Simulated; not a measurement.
# ThTe in the CrB-type structure

Computed with an electronic-structure code (plane waves, PAW, 420 eV cutoff): PBEsol, scalar-relativistic, no spin polarisation, Γ-centred 8×8×6 mesh, 0.05 eV Gaussian smearing; PAW files: the program's generated set soft_2.

```
CELL_PARAMETERS angstrom
1.89244 -5.85628 0.00000
1.89244 5.85628 0.00000
0.00000 0.00000 5.17631
ATOMIC_POSITIONS crystal
Th 0.87339 0.12661 0.25000
Th 0.12661 0.87339 0.75000
Te 0.60254 0.39746 0.25000
Te 0.39746 0.60254 0.75000
```

This is a trial structure; measured cells of the compound in the Crystallography Open Database are in space group Pm-3m.

The run above is the reference. The same cell was run again with other input settings; several of them aren't fit for production, so the rows show the settings' effect and aren't properties of the material.

```tsv
keys changed	outcome	ΔE (meV/atom)	P (GPa)	gap on the mesh (eV)	cell moment (μB)	largest force component (eV/Å)	SCF iterations	rough core-seconds	new warnings
none (reference)	converged	0.0	0.0	metal	–	0.004	–	–	–
kpoints.mp_grid.grid: [8, 8, 6] → [10, 10, 8]	converged	-1.3	0.0	metal	–	0.029	7	29	–
```

ΔE is the energy with the smearing extrapolated to zero. It is left out where the change alters the Hamiltonian or the spin treatment. The varied runs start from atomic densities (corrected by the program's trained start where that serves), with the default search for lower states unless a row changes it.

(1) What happens with these changes: hamiltonian.hubbard: {"sites": [{"species": "Th", "l": "f", "u_eff": 5.0}], "double_counting": "amf"}?

(2) What happens with these changes: scf.occupations.method: "gaussian" → "fermi_dirac"; scf.occupations.width: 0.05 → 0.2?

Answers:

(1) outcome converged, P (GPa) -0.1, gap on the mesh (eV) metal, largest force component (eV/Å) 0.009, SCF iterations 8, rough core-seconds 24, new warnings filled band counts differ across k points.

(2) outcome converged, ΔE (meV/atom) 5.1, P (GPa) 0.4, gap on the mesh (eV) metal, largest force component (eV/Å) 0.048, SCF iterations 6, rough core-seconds 21.

Of the reference: These numbers lack spin–orbit coupling.

Hardware for the timed runs behind this: 4 threads of Arm Neoverse V2. The hosts were shared with other jobs. The program was a development build.
